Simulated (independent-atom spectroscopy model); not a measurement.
Simulated for a thin foil from relativistic binary-encounter-Bethe cross sections with tabulated yields, Coster-Kronig feeding and branching; no absorption or detector response. Only a fixed set of main lines is modelled (Kα, Kβ; from Sc Lℓ, Lη, Lα, Lβ1-4,6,15, Lγ1-3; from Gd Mα and Mβ, which are rough), and Siegbahn partners within 80 eV are merged at their weighted mean. Lines under 0.5 % are left out. Conditions: 200 keV beam, spectrum up to 40 keV.

Q: Which composition gives this spectrum?

```
energy (keV)  relative intensity
       2.422                38.3
       2.525                19.5
       2.622               100.0
       2.816                 8.1
       3.795                 1.2
       4.285                32.2
       4.620                14.4
       4.690                 5.7
       4.935                 4.9
       5.281                 2.2
       5.549                 1.3
       9.419                 1.2
      10.731                 2.3
      10.839                20.6
      12.691                 1.0
      12.976                 4.4
      13.024                 7.8
      13.211                 1.1
      15.248                 1.6
      30.625                 2.5
      30.973                 4.6
      34.964                 1.3
```

In this model the signal per atom, relative to the largest, is 1.00 for the peak at 2.422, 0.581 for the peak at 2.622, 0.560 for the peak at 4.285.

A. Cs₂Bi₂Cl₇
B. Cs₂Bi₂Cl₁₁
C. Cs₃BiCl₆
D. Cs₃Bi₂Cl₉

A: D. Assignments: 2.422 Bi Mα1,2, 2.525 Bi Mβ, 2.622 Cl Kα1,2, 2.816 Cl Kβ1,3, 3.795 Cs Lℓ, 4.285 Cs Lα1,2, 4.620 Cs Lβ1, 4.690 Cs Lβ3,4, 4.935 Cs Lβ2,15, 5.281 Cs Lγ1, 5.549 Cs Lγ2,3, 9.419 Bi Lℓ, 10.731 Bi Lα2, 10.839 Bi Lα1, 12.691 Bi Lβ4, 12.976 Bi Lβ2,15, 13.024 Bi Lβ1, 13.211 Bi Lβ3, 15.248 Bi Lγ1, 30.625 Cs Kα2, 30.973 Cs Kα1, 34.964 Cs Kβ1,3. Intensity over signal per atom gives Bi 38.3/1.00 ≈ 38, Cl 100.0/0.581 ≈ 170, Cs 32.2/0.560 ≈ 57, in the ratio 2 : 9 : 3.
